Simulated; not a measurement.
According to the unnamed program at the PBEsol level (PAW), Ti$_{2}$N in the anti-anatase structure (I4_1/amd) relaxes to a = 4.106 Å, c = 8.774 Å. N has 6 nearest neighbours from 2.03 Å (octahedral). Against the elements it lies at -1440 meV/atom, with no fitted shifts.

Electronic character: metallic (no gap).

An equation-of-state fit gives a bulk modulus of 190 GPa. The highest mode at Γ lies at 651 cm^-1.

The workflow started from a Materials Project entry (that database holds measured and hypothetical structures alike); the Crystallography Open Database files this formula in space group No. 141, but the cells were not matched. Its standing as an ambient phase is unchecked. The PBEsol relaxation kept the symmetry of its start; of distortions, only those at the zone centre were tested. No spin polarisation was allowed. As this level gives no gap, phonon frequencies hold no LO–TO term and depend on the k-mesh and smearing (Fermi–Dirac, 0.1 eV here). The references are the lowest solids computed at this level, not always the standard phases (solids in place of the gases).

Potentials: the later of the program's two PAW sets.
